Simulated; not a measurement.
(001) slab cut from the bulk of GaP, 15 Å of vacuum:

```yaml
crystal:
  lattice:
    - [3.83278, 0.00000, 0.00000]
    - [-1.91639, 3.31928, 0.00000]
    - [0.00000, 0.00000, 25.27467]
  atoms:
    - { symbol: P, position: [0.33333, 0.66667, 0.29674] }
    - { symbol: Ga, position: [0.66667, 0.33333, 0.32827] }
    - { symbol: P, position: [0.66667, 0.33333, 0.42174] }
    - { symbol: Ga, position: [0.33333, 0.66667, 0.45327] }
    - { symbol: P, position: [0.33333, 0.66667, 0.54673] }
    - { symbol: Ga, position: [0.66667, 0.33333, 0.57826] }
    - { symbol: P, position: [0.66667, 0.33333, 0.67173] }
    - { symbol: Ga, position: [0.33333, 0.66667, 0.70326] }
```

Theory: DFT PBEsol, scalar-relativistic, plane waves, PAW. Cutoff 420 eV; k points 9×9×1 on the computed 8-atom cell (Γ-centred); Gaussian smearing, width 0.05 eV; no spin polarisation. The cell repeats along c with a dipole correction in the vacuum.

This base run converges in 11 iterations with a largest force of 0.818 eV/Å and a work function of 3.70 eV on the top face.

One setting at a time is then changed, some of them on purpose to poor values; changes count from the base run, energies are extrapolated to zero smearing, γ keeps the base's bulk energy, atoms stay where they are, and risky runs are capped at 50 to 100 iterations.

Question: What does each change do? mixing β = 0.9; at most 2 SCF iterations; cutoff 360 eV; dipole ramp at c = 0.743; cutoff 200 eV; k mesh 13×13×1; occupations fixed.

Answer:
```json
{"change": "mixing β = 0.9", "outcome": "converged", "SCF iterations": "11", "ΔE (meV/atom)": "0.0", "Δγ (J/m²)": "0.000", "Δφ top (eV)": "0.00", "largest force (eV/Å)": "0.818", "largest change of a force (eV/Å)": "0.000"}
{"change": "at most 2 SCF iterations", "outcome": "not converged", "SCF iterations": "2", "ΔE (meV/atom)": "", "Δγ (J/m²)": "", "Δφ top (eV)": "", "largest force (eV/Å)": "", "largest change of a force (eV/Å)": ""}
{"change": "cutoff 360 eV", "outcome": "converged with warnings", "SCF iterations": "11", "ΔE (meV/atom)": "+4.4", "Δγ (J/m²)": "", "Δφ top (eV)": "0.00", "largest force (eV/Å)": "0.819", "largest change of a force (eV/Å)": "0.003"}
{"change": "dipole ramp at c = 0.743", "outcome": "converged with warnings", "SCF iterations": "24", "ΔE (meV/atom)": "+136.9", "Δγ (J/m²)": "+0.690", "Δφ top (eV)": "", "largest force (eV/Å)": "4.094", "largest change of a force (eV/Å)": "3.643"}
{"change": "cutoff 200 eV", "outcome": "converged with warnings", "SCF iterations": "12", "ΔE (meV/atom)": "+4407.2", "Δγ (J/m²)": "", "Δφ top (eV)": "+0.14", "largest force (eV/Å)": "0.791", "largest change of a force (eV/Å)": "0.053"}
{"change": "k mesh 13×13×1", "outcome": "converged", "SCF iterations": "13", "ΔE (meV/atom)": "+1.4", "Δγ (J/m²)": "+0.007", "Δφ top (eV)": "+0.01", "largest force (eV/Å)": "0.804", "largest change of a force (eV/Å)": "0.094"}
{"change": "occupations fixed", "outcome": "converged with warnings", "SCF iterations": "16", "ΔE (meV/atom)": "+14.3", "Δγ (J/m²)": "+0.072", "Δφ top (eV)": "", "largest force (eV/Å)": "0.904", "largest change of a force (eV/Å)": "0.440"}
```

The ramp of the dipole correction has to lie in the vacuum; near the atoms its field pushes on them.


The reference crystal is the wurtzite form of GaP, which isn't its usual structure.

Cost: 8 runs of about 7.9 core-minutes in all, on Intel Xeon Processor @ 2.50GHz (Skylake/Cascade Lake) (shared hosts).